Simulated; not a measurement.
This cell of hypothetical Ir (diamond) is off equilibrium:

```
Ir
1.0
    0.00000     5.50616     5.50616
    2.75308     0.00000     2.75308
    2.75308     2.75308     0.00000
Ir
4
Direct
  0.37500   0.76365   0.74119
  0.87500   0.73635   0.75881
  0.25000   0.48635   0.50881
  0.75000   0.51365   0.49119
```

Level of theory: PBEsol (plane waves to 420 eV, PAW, scalar-relativistic). k mesh 15×15×15 (Γ-centred), Fermi-Dirac smearing 0.05 eV. Stress and pressure are positive under compression. With partly filled bands, energies and forces of such displacements shift with the k mesh and the smearing. Ir is run without spin polarisation. Ir was placed on the diamond prototype; in this space group it isn't among the measured cells at hand, so it is a hypothetical phase, unless it forms under other conditions; the measured ambient cells at hand have space group No. 225. Ir was relaxed with its symmetry unable to fall. Spin-orbit coupling is left out, though Ir is heavy.

Problem. What forces act on the atoms (eV/Å, Cartesian)?

Solution. 
```
atom      Fx      Fy      Fz
----  ------  ------  ------
Ir1   -0.625   0.904  -1.333
Ir2    0.279  -0.730   1.157
Ir3    0.625  -0.904   1.333
Ir4   -0.279   0.730  -1.157
```

Problem. What is the stress tensor (GPa)?

Solution. 
```
    1.4     -0.1      0.4
   -0.1      1.1     -0.6
    0.4     -0.6      0.6
```
The pressure, a third of the trace, is 1.0 GPa.

(For displaced atoms, the force is minus the slope of the energy, and its curvature is a force constant, which sets phonon frequencies.)
